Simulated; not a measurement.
**Structures of ZrGeO$_{3}$: which is lowest?**

Plane-wave DFT with scalar-relativistic PAW potentials, cutoff 420 eV, Γ-centred meshes chosen by cell and gap, Gaussian smearing with energies taken to zero width. Every cell was relaxed (cell and atoms) in a run of its own, within the symmetry of its start. Functional: PBE.

Relaxed structures (starts from databases or built by putting these elements on another compound's sites):
A. Pm-3m, 5 atoms in the computed cell, a = 4.131 Å; sites (symmetry × multiplicity) Zr m-3m × 1, Ge m-3m × 1, O 4/mm.m × 3; start: built
B. Amm2, 5 atoms in the computed cell, a = 4.041 Å, b = 5.835 Å, c = 6.165 Å; sites (symmetry × multiplicity) Zr mm2 × 2, Ge mm2 × 2, O m.. × 4 + mm2 × 2; start: built

**Question.** Rank them by energy. Could pressure change the order?

**Answer.**
| structure | group | E − E(lowest) (meV/atom) | V (Å³/atom) | gap on mesh (eV) |
| --- | --- | --- | --- | --- |
| B | Amm2 | 0.0 | 14.54 | 2.54 |
| A | Pm-3m | 288 | 14.10 | 1.37 |

B is lowest, 288 meV/atom under A. A is denser by 0.44 Å³/atom, so pressure favours it: ΔE/ΔV, with ΔE in eV and 1 eV/Å³ = 160.2 GPa, gives about 105 GPa for equal enthalpy if both cells were rigid; at such pressures compression changes ΔV much, so this is a scale only. Other structures may lie lower than all of these, and vibrations aren't counted.

Cost: of two timed runs behind this (PBE cell relaxation; inputs of 5 atoms), the shorter needed 13 s of wall time and the longer 22 s, on 1 to 2 threads of Arm Neoverse V1 or Arm Neoverse V2. Launch command of the longer: `dft run input.yaml --threads 2 --pin off --max-ram 5120MiB --backend cpu --events-out ev --progress --plain --runs-dir out`. The hosts were shared with other jobs. The program was a development build.
